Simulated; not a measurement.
CuI (space group P-3m1)

```xyz
4
Lattice="4.0949 0.0000 0.0000 -2.0474 3.5463 0.0000 0.0000 0.0000 7.2120" Properties=species:S:1:pos:R:3 pbc="T T T"
Cu     2.0474     1.1821     4.2738
Cu     0.0000     2.3642     2.9382
I      0.0000     2.3642     5.5128
I      2.0474     1.1821     1.6992
```

E(V) scan at fixed shape, V₀ the volume above. The atoms relax within the cell's symmetry.

The numbers are results of r2SCAN+rVV10 (plane waves to 500 eV, PAW, scalar-relativistic), not measurements. k mesh 9×9×5 (Γ-centred), Fermi-Dirac smearing 0.05 eV. E stands for the smeared free energy. CuI is run without spin polarisation. CuI was relaxed with its symmetry unable to fall. Spin-orbit coupling is left out, though I is heavy. This structure of CuI comes from the Materials Project and wasn't matched to a measured cell, so whether it has been observed is unchecked; the measured ambient cells at hand have space group No. 156 or 216. The zero of ΔE is the relaxed starting cell.

**Question.** Estimate the ΔE (meV/atom) for V/V₀ = 0.840, 0.867, 0.947, 1.107, 1.160.

**Answer.** 
```tsv
V/V₀	ΔE (meV/atom)
0.840	85.9
0.867	55.3
0.947	7.2
1.107	19.7
1.160	39.8
```

(A scan under strain: stresses follow from slopes of the energy per volume, elastic moduli from its curvatures.)
